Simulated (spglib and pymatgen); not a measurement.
TaS2 in R3m

Space group R3m, hexagonal axes (No. 160); a = 3.338 Å, b = 3.338 Å, c = 18.985 Å, α = 90.00°, β = 90.00°, γ = 120.00°

```tsv
atom	site	symmetry	x	y	z
Ta	3a	3m	0.0000	0.0000	0.8333
S	3a	3m	0.0000	0.0000	0.4182
S	3a	3m	0.0000	0.0000	0.5816
```

### Question
List all atoms of the conventional cell.

### Answer
9 atoms, in fractional coordinates:

```
atom       x       y       z
----  ------  ------  ------
Ta    0.0000  0.0000  0.8333
Ta    0.3333  0.6667  0.5000
Ta    0.6667  0.3333  0.1667
S     0.0000  0.0000  0.4182
S     0.3333  0.6667  0.0849
S     0.6667  0.3333  0.7515
S     0.0000  0.0000  0.5816
S     0.3333  0.6667  0.2483
S     0.6667  0.3333  0.9149
```

Structure: Materials Project mp-10014, relaxed with DFT. By spglib and pymatgen, symprec 0.01 Å.
